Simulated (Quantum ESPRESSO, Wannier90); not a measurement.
Zr₂Si (I4/mcm): Wannier90 run

```
begin unit_cell_cart
ang
   -3.3097150000    3.3097150000    2.6573400000
    3.3097150000   -3.3097150000    2.6573400000
    3.3097150000    3.3097150000   -2.6573400000
end unit_cell_cart
begin atoms_frac
Zr  -0.3420100000  0.1579900000 -0.1840200000
Zr   0.3420100000 -0.1579900000  0.1840200000
Zr   0.1579900000  0.3420100000  0.5000000000
Zr  -0.1579900000 -0.3420100000  0.5000000000
Si   0.2500000000  0.2500000000  0.0000000000
Si  -0.2500000000 -0.2500000000 -0.0000000000
end atoms_frac
```

Materials Project entry mp-1278; symmetrised, unrelaxed at this level. COD (Crystallography Open Database) has an entry of this formula and space group (matched by these alone). Level: LDA, no spin polarisation, no spin-orbit coupling; pw.x of Quantum ESPRESSO at 56 Ry with PseudoDojo potentials, 4×4×4 k-points, Wannier90. Density: 8×8×8 mesh, cold smearing 0.01 Ry.

A tight-binding model is made by disentanglement and projection with no localisation steps (num_iter = 0), so the 44 orbitals stay atom-like: hydrogen-like Zr: s;p;d; Si: s;p, axes along x, y, z; frozen window up to 1.50 eV relative to the Fermi level. It follows pw.x to 31 meV rms for states up to 1.0 eV relative to the Fermi level. Matrix elements depend on this choice of orbitals and windows.

The 30 largest hoppings ⟨m,0|H|n,R⟩ between different sites (one of each Hermitian pair; signs follow the real orbitals' lobes; the list may end inside a set of equal values):

```tsv
m	n	R	distance of the centres (Å)	t (eV)
Si6 pz	Si5 pz	0 0 0	2.66	2.603
Si5 pz	Si6 pz	1 1 0	2.66	2.603
Si6 s	Si5 pz	0 0 0	2.66	1.611
Si6 pz	Si5 s	0 0 0	2.66	-1.611
Si5 s	Si6 pz	1 1 0	2.66	1.611
Si5 pz	Si6 s	1 1 0	2.66	-1.611
Si5 py	Zr1 s	0 0 0	2.82	1.409
Si5 py	Zr2 s	0 0 0	2.82	-1.409
Si6 py	Zr1 s	0 0 0	2.82	1.409
Si6 py	Zr2 s	0 0 0	2.82	-1.409
Si6 py	Zr4 s	0 0 0	2.82	-1.408
Zr3 s	Si5 py	0 0 1	2.82	1.408
Si5 py	Zr4 s	1 1 0	2.82	-1.408
Zr3 s	Si6 py	1 1 1	2.82	1.408
Zr1 s	Si6 px	0 1 0	2.82	1.407
Si5 px	Zr2 s	0 1 0	2.82	-1.407
Zr2 s	Si6 px	1 0 0	2.82	-1.407
Si5 px	Zr1 s	1 0 0	2.82	1.407
Si5 px	Zr3 s	0 0 0	2.82	-1.407
Si6 px	Zr3 s	0 0 0	2.82	-1.407
Zr4 s	Si5 px	0 0 1	2.82	1.407
Zr4 s	Si6 px	0 0 1	2.82	1.407
Zr1 px	Zr4 px	0 1 0	3.44	1.395
Zr3 px	Zr2 px	0 1 1	3.44	1.395
Zr3 px	Zr2 px	0 0 0	3.44	1.394
Zr4 px	Zr1 px	0 0 1	3.44	1.394
Zr3 py	Zr1 py	0 0 0	3.44	1.394
Zr4 py	Zr2 py	0 0 1	3.44	1.394
Zr2 py	Zr4 py	1 0 0	3.43	1.394
Zr3 py	Zr1 py	1 0 1	3.43	1.394
```
